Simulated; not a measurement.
Relaxed FeS₂ (marcasite type, space group Pnnm):

```
CELL_PARAMETERS angstrom
      4.43883     0.00000     0.00000
      0.00000     5.40942     0.00000
      0.00000     0.00000     3.38966
ATOMIC_POSITIONS crystal
  Fe 0.00000 0.00000 0.00000
  Fe 0.50000 0.50000 0.50000
  S  0.20628 0.37517 0.00000
  S  0.70628 0.12483 0.50000
  S  0.29372 0.87517 0.50000
  S  0.79372 0.62483 0.00000
```

Method: PBE (plane waves to 420 eV, PAW, scalar-relativistic). k mesh 6×5×8 (Γ-centred), Fermi-Dirac smearing 0.05 eV. FeS2 is run without spin polarisation. FeS2 was relaxed with its symmetry unable to fall. Relaxed FeS2 has the space group of a phase filed in the COD or a table of measured cells, and wasn't matched to it further.

One atom of the cell was then moved (with its periodic images), all else fixed, and the forces (eV/Å) came out as:

| atom | Fx | Fy | Fz |
|---|---|---|---|
| Fe1 | -0.148 | -0.470 | 0.000 |
| Fe2 | -0.161 | -0.315 | 0.000 |
| S3 | 0.670 | 1.358 | 0.000 |
| S4 | -0.145 | 0.003 | 0.000 |
| S5 | 0.047 | -0.281 | 0.000 |
| S6 | -0.262 | -0.295 | 0.000 |

Task: Which atom was moved, and by which vector (Å)?

Result: S3, by (-0.04, -0.08, 0.00), 0.09 Å in all.

(For displaced atoms, the force is minus the slope of the energy, and its curvature is a force constant, which sets phonon frequencies.)
